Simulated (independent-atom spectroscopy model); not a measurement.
**X-ray reflectivity of MoS₂ / SrTiO₃**

Calculated: specular X-ray reflectivity by Parratt recursion with Névot-Croce roughness and Henke factors; no beam divergence or background; θ is the grazing angle of incidence, not 2θ. Photon energy 8047.8 eV; layers from the top.

| layer | density (g/cm³) | thickness (nm) | roughness of its top (nm) |
| --- | --- | --- | --- |
| MoS₂ | 4.98 | 9.97 | 0.35 |
| SrTiO₃ | 5.12 | substrate | 0.72 |

(θ (°), log₁₀ R): (0.100, -0.02), (0.150, -0.02), (0.200, -0.04), (0.250, -0.06), (0.300, -0.14), (0.350, -0.87), (0.400, -1.29), (0.450, -1.58), (0.500, -1.83), (0.550, -2.04), (0.600, -2.24), (0.650, -2.41), (0.700, -2.57), (0.750, -2.70), (0.800, -2.83), (0.850, -2.95), (0.900, -3.06), (0.950, -3.17), (1.000, -3.28), (1.050, -3.39), (1.100, -3.48), (1.150, -3.57), (1.200, -3.66), (1.250, -3.74), (1.300, -3.82), (1.350, -3.91), (1.400, -3.99), (1.450, -4.07), (1.500, -4.15), (1.550, -4.22), (1.600, -4.30), (1.650, -4.36), (1.700, -4.43), (1.750, -4.50), (1.800, -4.57), (1.850, -4.64), (1.900, -4.71), (1.950, -4.78), (2.000, -4.84), (2.050, -4.91), (2.100, -4.97), (2.150, -5.03), (2.200, -5.10), (2.250, -5.16), (2.300, -5.23), (2.350, -5.29), (2.400, -5.35), (2.450, -5.41), (2.500, -5.48), (2.550, -5.54), (2.600, -5.60), (2.650, -5.66), (2.700, -5.72), (2.750, -5.78), (2.800, -5.85), (2.850, -5.91), (2.900, -5.97), (2.950, -6.03), (3.000, -6.09), (3.050, -6.15)

The reflectivity stays below one half from 0.35° on. Away from its ends the grid shows no minima deeper than 0.02 in log₁₀ R, and log₁₀ R is -6.2 at 3.05°.
